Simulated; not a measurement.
The following input was run with an electronic-structure code.

```yaml
crystal:
  lattice:
    - [2.9263865524, 0.0, 0.0]
    - [-1.4631932762, 2.5343250957, 0.0]
    - [0.0, 0.0, 4.42760443]
  atoms:
    - { symbol: Al, position: [0.1281443833, 0.0, 0.5] }
    - { symbol: Ag, position: [0.66666667, 0.33333333, 0.0] }
basis:
  ecutwfc: 420
kpoints:
  mp_grid: { grid: [15, 15, 8] }
hamiltonian:
  xc: pbesol
scf:
  occupations: { method: gaussian, width: 0.1 }
output:
  forces: true
  stress: true
  eigenvalues: true
```

Run as
```bash
dft run input.yaml --threads 1 --pin off --max-ram 1331MiB --backend cpu --events-out ev --progress --plain --runs-dir out
```

Computed with an electronic-structure code, DFT PBEsol, scalar-relativistic, plane waves, PAW.

From the run's log, abridged (final results; tables in files aren't shown):

```
SCF 1 converged in 6 iterations: F = -8046.858202 eV  dr2 = 7.07e-10
SCF converged after 6 iterations
Free energy (F): -8046.858202 eV
Harris-Foulkes:  -8046.858202 eV  (|F-HF|=3.93e-10)
Internal energy: -8046.854593 eV  (E = F + TS)
E sigma→0 (E₀):  -8046.856398 eV
Entropy (-TS):   -0.003609 eV (-1.805 meV/atom)
Fermi energy:    13.647464 eV
--- Per-component energies (eV) ---
  E_band       = -301.063685
  E_kinetic    = 549.755020
  E_local      = -3224.485373  (includes V_loc(G=0)·N_el)
  E_nonlocal   = 91.573461
  E_hartree    = 1479.569264
  E_xc         = -223.619758
  E_vxc        = -264.273617  (∫ρ·V_xc dr)
  E_paw        = -4288.026070  (= ΣΔE_a)
  E_vpaw       = -412.771227  (= ΣTr[D̂ρ^β])
  E_aug_tail   = 0.000298  (compensation charges beyond the density's cutoff)
  E_ewald      = -2431.963314
  E_core_change = 0.341878  (= ΣΔE_core)
  E_smearing   = -0.003609  (= −TS)
--- Forces (eV/Å), atoms counted from 1 ---
  atom   1  Al    -0.43743614    -0.18927337     0.00000000
  atom   2  Ag     0.43746850     0.18929669     0.00000000
--- Stress (GPa, compression-positive) ---
       -0.773309       0.304751       0.000000
        0.304751      -0.686030       0.000000
        0.000000       0.000000       1.411600
  P = ⅓ Tr σ = -0.0159 GPa (-0.159 kbar)
--- Band table (eV; the first three rows and the last of 565) ---
  k-point 0: bands = ["-79.4830", "-43.0590", "-42.9059", "-42.8473", "3.1067", "6.6017", "7.9000", "7.9356", "8.5787", "8.7685", "10.7638", "13.7276", "24.2860", "24.8087", "24.8445"]
  k-point 1: bands = ["-79.4830", "-43.0591", "-42.9059", "-42.8473", "3.2347", "6.5794", "7.9002", "7.9363", "8.5727", "8.7628", "9.9269", "14.7781", "24.4166", "24.8396", "24.9413"]
  k-point 2: bands = ["-79.4830", "-43.0592", "-42.9059", "-42.8473", "3.6072", "6.4733", "7.8978", "7.9368", "8.5060", "8.6841", "8.7699", "16.7213", "24.7273", "24.8987", "25.1825"]
  k-point 564: bands = ["-79.4739", "-43.0467", "-43.0034", "-42.8801", "6.1618", "6.7919", "8.1641", "8.2835", "9.2215", "9.7486", "11.2880", "13.5269", "15.8263", "19.4841", "22.5137"]
```

The run converged.

The PBEsol single point behind this (2 atoms in its input) needed 50 s of wall time on one thread (processor not recorded). The program was a development build.
